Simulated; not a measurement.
## ¹⁷O NMR of the central transition in BeCrO₄

Cell: a computed structure from the Materials Project (it need not be an observed phase).

```cif
data_BeCrO4
_symmetry_space_group_name_H-M 'C2/m'
_symmetry_Int_Tables_number 12
_cell_length_a 10.8623
_cell_length_b 9.3460
_cell_length_c 5.7209
_cell_angle_alpha 90.000
_cell_angle_beta 106.266
_cell_angle_gamma 90.000
loop_
_atom_site_label
_atom_site_type_symbol
_atom_site_symmetry_multiplicity
_atom_site_Wyckoff_symbol
_atom_site_fract_x
_atom_site_fract_y
_atom_site_fract_z
Be1 Be 4 i 0.1135 0.0000 0.7933
Be2 Be 4 h 0.5000 0.2512 0.5000
Cr5 Cr 4 i 0.2797 0.0000 0.3868
Cr6 Cr 4 g 0.5000 0.2616 0.0000
O9 O 4 i 0.1914 0.0000 0.5831
O10 O 4 i 0.1846 0.0000 0.0960
O11 O 8 j 0.3785 0.1603 0.9056
O13 O 8 j 0.3728 0.8562 0.4363
O15 O 8 j 0.5222 0.6468 0.7416
```

One atom of each set is listed; the run and its k-mesh use a cell of 24 atoms with edges of 7.16, 7.16, 5.72 Å.

Method: Kohn–Sham DFT, r2SCAN, plane waves and PAW, scalar-relativistic, 500 eV cutoff, Γ-centred 4×4×5 k-points, Fermi–Dirac smearing 0.02 eV.

¹⁷O has I = 5/2 and Q = -25.58 mb (Pyykkö 2018); at 28.2 T its Larmor frequency is ν₀ = 162.8 MHz. Only the quadrupole interaction is simulated: positions count from each site's isotropic chemical shift, and J coupling is left out, as are shift anisotropy and dipolar coupling, which fast spinning averages.

(1) Simulate the second-order pattern (fast magic-angle spinning, Gaussian broadening 0.05 kHz) of site O11 (1 Cr at 1.59 Å; also 2 Be at 3.09–3.15 Å).

## Answers

(1) The calculation gives C_Q = 3.33 MHz and η = 0.38, so ν_Q = 0.500 MHz and the centre of gravity lies at -2.63 ppm (-0.428 kHz).

| offset (kHz) | height |
| --- | --- |
| -1.090 | 0 |
| -1.043 | 5 |
| -0.996 | 9 |
| -0.948 | 9 |
| -0.901 | 10 |
| -0.854 | 10 |
| -0.806 | 14 |
| -0.759 | 31 |
| -0.712 | 41 |
| -0.664 | 48 |
| -0.617 | 72 |
| -0.570 | 97 |
| -0.522 | 77 |
| -0.475 | 69 |
| -0.428 | 68 |
| -0.380 | 70 |
| -0.333 | 80 |
| -0.286 | 100 |
| -0.239 | 85 |
| -0.191 | 67 |
| -0.144 | 58 |
| -0.097 | 50 |
| -0.049 | 19 |
| -0.002 | 1 |

At this cell the r2SCAN pressure is -8 GPa, so with r2SCAN the cell would shrink if it were relaxed. The entry's cell may itself be off. The largest force is 1.5 eV/Å, so the atoms aren't at the calculated equilibrium and relaxing them would move these values.

Hardware: 1 thread of Arm Neoverse V1 (aarch64; 8 cores open to the job, memory cap 2.5 GiB, no GPU), a shared host with a load of 1.7 a core. Wall time 3.5 min, CPU time 3.5 min, peak memory 1.4 GiB.
